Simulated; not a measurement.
Input file for the program:

Input:
```yaml
crystal:
  lattice:
    - [7.5185779095, 0.0, 0.0]
    - [-3.7592889548, 6.51127947, 0.0]
    - [0.0, 0.0, 4.1054485499]
  atoms:
    - { symbol: La, position: [0.0, 0.4180789293, 0.5] }
    - { symbol: La, position: [0.4180789293, 0.0, 0.5] }
    - { symbol: La, position: [0.5819210707, 0.5819210707, 0.5] }
    - { symbol: In, position: [0.0, 0.7607261014, 0.0] }
    - { symbol: In, position: [0.7607261014, 0.0, 0.0] }
    - { symbol: In, position: [0.2392738986, 0.2392738986, 0.0] }
    - { symbol: Ni, position: [0.3333333333, 0.6666666667, 0.0] }
    - { symbol: Ni, position: [0.6666666667, 0.3333333333, 0.0] }
    - { symbol: Ni, position: [0.0, 0.0, 0.5] }
kpoints:
  mp_grid: { grid: [7, 7, 10] }
hamiltonian:
  xc: r2scan
  pseudopotentials: { kind: paw }
scf:
  occupations: { method: gaussian, width: 0.1 }
relax:
  f_tol: 0.01
  max_steps: 60
  cell: { stress_tol: 0.008 }
output: { eigenvalues: true }
```

Output (shortened):

```
Pseudopotential: La, paw, valence charge 11
Pseudopotential: In, paw, valence charge 13
Pseudopotential: Ni, paw, valence charge 18
Functional definition: r2SCAN
Crystal: 9 atoms, lattice volume = 200.985 Å³
Basis set: ecut = 500 eV, 5121 PW (Γ), exchange–correlation on 240×240×120 points (64 copies of the dense FFT grid, shifted against one another)
Bands: 76, of which v1, the nominal top of the filled ones, is band 63 counted from 1 (62 counted from 0)
Symmetry: 12 space group operations
Space group: P-62m (ITA 189), of the structure as read, at distance tolerance 5.9e-5 Å
k-points: 48 of 490 (time reversal used)
SCF 1 converged in 12 iterations: F = -53169.886518 eV  dr2 = 2.16e-8
relax step   1: F+E_penalty+E_count = -53169.88651771 eV  Δ(F+E_penalty+E_count) = +0.000e0 eV  max|allowed force component| = 6.439e-2 eV/Å  Δτ_max = 0.0000 Å  P = -0.007 GPa  Ω = 200.985 Å³  (12 SCF iters, dr2 threshold 1.00e-7 eV, accepted)
Crystal: 9 atoms, lattice volume = 200.883 Å³
Basis set: ecut = 500 eV, 5133 PW (Γ), exchange–correlation on 240×240×120 points (64 copies of the dense FFT grid, shifted against one another)
SCF 2 converged in 9 iterations: F = -53169.893889 eV  dr2 = 2.15e-7
relax step   2: F+E_penalty+E_count = -53169.89388905 eV  Δ(F+E_penalty+E_count) = -7.371e-3 eV  max|allowed force component| = 2.860e-2 eV/Å  Δτ_max = 0.0190 Å  P = +0.051 GPa  Ω = 200.883 Å³  energy of the carried Pulay correction = +3.961e-5 eV  (9 SCF …
Crystal: 9 atoms, lattice volume = 201.177 Å³
Basis set: ecut = 500 eV, 5103 PW (Γ), exchange–correlation on 240×240×120 points (64 copies of the dense FFT grid, shifted against one another)
SCF 3 converged in 11 iterations: F = -53169.897916 eV  dr2 = 3.35e-8
relax step   3: F+E_penalty+E_count = -53169.89791563 eV  Δ(F+E_penalty+E_count) = -4.027e-3 eV  max|allowed force component| = 1.227e-1 eV/Å  Δτ_max = 0.0129 Å  P = -0.020 GPa  Ω = 201.177 Å³  energy of the carried Pulay correction = -7.509e-5 eV  (11 SCF …
Crystal: 9 atoms, lattice volume = 201.021 Å³
SCF 4 converged in 9 iterations: F = -53169.900601 eV  dr2 = 1.18e-7
relax step   4: F+E_penalty+E_count = -53169.90060052 eV  Δ(F+E_penalty+E_count) = -2.685e-3 eV  max|allowed force component| = 4.430e-2 eV/Å  Δτ_max = 0.0133 Å  P = +0.079 GPa  Ω = 201.021 Å³  energy of the carried Pulay correction = -1.438e-5 eV  (9 SCF …
Crystal: 9 atoms, lattice volume = 201.209 Å³
SCF 5 converged in 10 iterations: F = -53169.901309 eV  dr2 = 6.86e-8
relax step   5: F+E_penalty+E_count = -53169.90130866 eV  Δ(F+E_penalty+E_count) = -7.081e-4 eV  max|allowed force component| = 5.429e-3 eV/Å  Δτ_max = 0.0089 Å  P = +0.012 GPa  Ω = 201.209 Å³  energy of the carried Pulay correction = -8.746e-5 eV  (10 SCF …
Crystal: 9 atoms, lattice volume = 201.246 Å³
SCF 6 converged in 11 iterations: F = -53169.901312 eV  dr2 = 1.41e-10
relax step   6: F+E_penalty+E_count = -53169.90131220 eV  Δ(F+E_penalty+E_count) = -3.540e-6 eV  max|allowed force component| = 5.662e-4 eV/Å  Δτ_max = 0.0012 Å  P = +0.001 GPa  Ω = 201.246 Å³  energy of the carried Pulay correction = -1.020e-4 eV  (11 SCF …
Crystal: 9 atoms, lattice volume = 201.247 Å³
SCF 7 converged in 8 iterations: F = -53169.901314 eV  dr2 = 1.37e-10
relax step   7: F+E_penalty+E_count = -53169.90131360 eV  Δ(F+E_penalty+E_count) = -1.392e-6 eV  max|allowed force component| = 2.382e-4 eV/Å  Δτ_max = 0.0001 Å  P = +0.000 GPa  Ω = 201.247 Å³  energy of the carried Pulay correction = -1.024e-4 eV  (8 SCF …
Crystal: 9 atoms, lattice volume = 201.247 Å³
SCF 8 converged in 11 iterations: F = -53169.901685 eV  dr2 = 1.51e-13
relax step   8: F+E_penalty+E_count = -53169.90168456 eV  Δ(F+E_penalty+E_count) = -3.710e-4 eV  max|allowed force component| = 1.130e-4 eV/Å  Δτ_max = 0.0000 Å  P = +0.001 GPa  Ω = 201.247 Å³  stress off target by 9.12e-3 GPa  SCF on the basis re-selected at …
Crystal: 9 atoms, lattice volume = 201.252 Å³
SCF 9 converged in 10 iterations: F = -53169.901685 eV  dr2 = 5.74e-11
relax step   9: F+E_penalty+E_count = -53169.90168530 eV  Δ(F+E_penalty+E_count) = -7.450e-7 eV  max|allowed force component| = 8.945e-6 eV/Å  Δτ_max = 0.0000 Å  P =  0.000 GPa  Ω = 201.252 Å³  energy of the carried Pulay correction = -1.936e-6 eV  (10 SCF …
Crystal: 9 atoms, lattice volume = 201.252 Å³
SCF 10 converged in 8 iterations: F = -53169.901682 eV  dr2 = 1.54e-12
relax step  10: F+E_penalty+E_count = -53169.90168183 eV  Δ(F+E_penalty+E_count) = +3.475e-6 eV  max|allowed force component| = 9.251e-6 eV/Å  Δτ_max = 0.0000 Å  P =  0.000 GPa  Ω = 201.252 Å³  stress off target by 9.56e-4 GPa  SCF on the basis re-selected at …
SCF converged after 8 iterations
Free energy (F): -53169.901682 eV
Harris-Foulkes:  -53169.901682 eV  (|F-HF|=1.46e-11)
Internal energy: -53169.863467 eV  (E = F + TS)
E sigma→0 (E₀):  -53169.882574 eV
Entropy (-TS):   -0.038215 eV (-4.246 meV/atom)
Fermi energy:    13.009080 eV
--- Per-component energies (eV) ---
  E_band       = -1223.395097
  E_kinetic    = 2163.561582
  E_local      = -18303.753859  (includes V_loc(G=0)·N_el)
  E_nonlocal   = 3317.236037
  E_hartree    = 7757.591942
  E_xc         = -1236.972782
  E_vxc        = -1155.319799  (∫ρ·V_xc dr)
  E_paw        = -33811.330064  (= ΣΔE_a)
  E_vpaw       = -2834.168921  (= ΣTr[D̂ρ^β])
  E_aug_tail   = 0.000743  (compensation charges beyond the density's cutoff)
  E_vtau       = 73.865096  (kinetic-family band-sum trace: ∫τ·v_τ [+ j·A + Jᵃ·Aᵃ] dr)
  E_ewald      = -13058.399035
  E_core_change = 2.201969  (= ΣΔE_core)
  E_smearing   = -0.038215  (= −TS)
  E_closure    = 0.000000  (closes the sum)
  Σ components = -53169.901682   (vs F -53169.901682, Δ=0.00e0)
--- Forces (eV/Å), atoms counted from 1 ---
  atom   1  La    -0.00000463     0.00000801     0.00000000
  atom   2  La     0.00000925     0.00000000     0.00000000
  atom   3  La    -0.00000463    -0.00000801     0.00000000
  atom   4  In    -0.00000184     0.00000319     0.00000000
  atom   5  In     0.00000368     0.00000000     0.00000000
  atom   6  In    -0.00000184    -0.00000319     0.00000000
  atom   7  Ni     0.00000000     0.00000000     0.00000000
  atom   8  Ni     0.00000000     0.00000000     0.00000000
  atom   9  Ni     0.00000000     0.00000000     0.00000000
  max |Σ_I F_I| component: 4.51e-17 eV/Å
--- Stress (GPa, compression-positive) ---
        0.000370       0.000000       0.000000
        0.000000       0.000370       0.000000
        0.000000       0.000000      -0.000956
  P = ⅓ Tr σ = -0.0001 GPa (-0.001 kbar)
--- Band table (eV; the first three rows and the last of 48) ---
  k-point 0: bands = ["-93.3196", "-93.3196", "-93.2998", "-52.3449", "-52.3449", "-52.3329", "-52.2075", "-52.2075", "-52.2075", "-52.2075", "-52.1868", "-52.1868", "-20.4987", "-20.4375", "-20.4375", "-4.2822", "-4.0997", "-4.0997", "-3.8301", "-3.6814", …
  k-point 1: bands = ["-93.3196", "-93.3196", "-93.2998", "-52.3449", "-52.3449", "-52.3329", "-52.2075", "-52.2075", "-52.2075", "-52.2075", "-52.1868", "-52.1868", "-20.4951", "-20.4343", "-20.4343", "-4.2731", "-4.0934", "-4.0934", "-3.8261", "-3.7405", …
  k-point 2: bands = ["-93.3196", "-93.3196", "-93.2998", "-52.3450", "-52.3450", "-52.3330", "-52.2075", "-52.2075", "-52.2075", "-52.2075", "-52.1868", "-52.1868", "-20.4855", "-20.4260", "-20.4260", "-4.2493", "-4.0772", "-4.0772", "-3.8929", "-3.8131", …
  k-point 47: bands = ["-93.3196", "-93.3196", "-93.2998", "-52.3451", "-52.3451", "-52.3331", "-52.2075", "-52.2075", "-52.2075", "-52.2075", "-52.1868", "-52.1868", "-20.4375", "-20.4271", "-20.4043", "-4.1770", "-4.1491", "-4.1183", "-4.0732", "-4.0216", …
--- Relaxed structure (8 steps of the walk, 8 accepted, 2 SCFs on fresh bases) ---
  F+E_penalty+E_count = -53169.90168183 eV   max|allowed force component| = 9.251e-6 eV/Å   (the final SCF, on the basis selected at the relaxed cell)
  cell:  # Å, volume = 201.2518 Å³
    - [7.622045001858429, 2.9264894120455507e-11, 0.0]
    - [-3.811022500954558, 6.600884600382976, 0.0]
    - [0.0, 0.0, 4.000055511191296]
  atoms:
    - { symbol: La, position: [-5.551115123125783e-17, 0.41824053928010163, 0.49999999999999994] }
    - { symbol: La, position: [0.41824053928010163, 0.0, 0.49999999999999994] }
    - { symbol: La, position: [0.5817594607198984, 0.5817594607198983, 0.49999999999999994] }
    - { symbol: In, position: [5.551115123125783e-17, 0.7589941484321443, 0.0] }
    - { symbol: In, position: [0.7589941484321442, 0.0, 0.0] }
    - { symbol: In, position: [0.2410058515678559, 0.24100585156785592, 0.0] }
    - { symbol: Ni, position: [0.3333333333333333, 0.6666666666666667, 0.0] }
    - { symbol: Ni, position: [0.6666666666666667, 0.3333333333333333, 0.0] }
    - { symbol: Ni, position: [0.0, 0.0, 0.49999999999999994] }
```

Cost: about 30 core-minutes (a rough figure) on shared cores.

The workflow started from a Materials Project entry (that database holds measured and hypothetical structures alike); the Crystallography Open Database copy checked does not list it. Whether it is the stable phase at ambient conditions was not checked. The r²SCAN relaxation kept the symmetry of its start; whether a distortion lowers the energy is not shown. The run is not spin-polarised. Spin–orbit coupling is left out wherever it is not named.

Potentials: the later of the program's two PAW sets.

The program is a plane-wave DFT code.
